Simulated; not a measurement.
HgF₂ and its competing phases

These are results of DFT PBE+D3(BJ), scalar-relativistic, plane waves, PAW, not measurements. Settings: cutoff 420 eV, Γ-centred meshes spaced at most about 0.3 Å⁻¹ (2π included), Gaussian smearing. No spin polarisation.

The zero of energy is the elements' standard structures at the same level (F₂ as a molecule); no fitted shifts are applied. The references include crystalline Hg.

These are static total energies at zero pressure. These runs have no spin–orbit coupling, which can matter for Hg.

The competitors are the elements and 2 reference phases of this chemical system (from databases or known types: HgF, HgF2), relaxed at the same level; other known phases may be missing.

The candidate was reached from: sheets of the CuF2 type stacked in turn.

```cif
data_structure
_symmetry_space_group_name_H-M 'P 1'
_symmetry_Int_Tables_number 1
_cell_length_a 4.6063
_cell_length_b 4.6063
_cell_length_c 6.5162
_cell_angle_alpha 90.000
_cell_angle_beta 90.000
_cell_angle_gamma 120.000
_cell_volume 119.74
loop_
_atom_site_label
_atom_site_type_symbol
_atom_site_fract_x
_atom_site_fract_y
_atom_site_fract_z
_atom_site_occupancy
Hg1 Hg 0.33333 0.66667 0.75000 1
Hg2 Hg 0.66667 0.33333 0.25000 1
F1 F 0.33333 0.66667 0.44452 1
F2 F 0.33333 0.66667 0.05548 1
F3 F 0.66667 0.33333 0.55548 1
F4 F 0.66667 0.33333 0.94452 1
```

**Question.** Is it stable, and against what?

**Answer.** Not the lowest form: another structure of the same formula lies lower. Its formation energy is -1.293 eV/atom. The lowest competing phase at this composition is this:

```
phase      space group             source  share of atoms  ΔE_f (eV/atom)
 HgF2  Fm-3m (No. 225)  Materials Project          1.0000          -1.422
```

The candidate lies 129 meV/atom above this phase (128 meV/atom from unrounded values). The candidate matches no cell in the subsets of the Crystallography Open Database and the Materials Project at hand. It is metastable at best. Whether it is a true minimum wasn't tested by phonons.
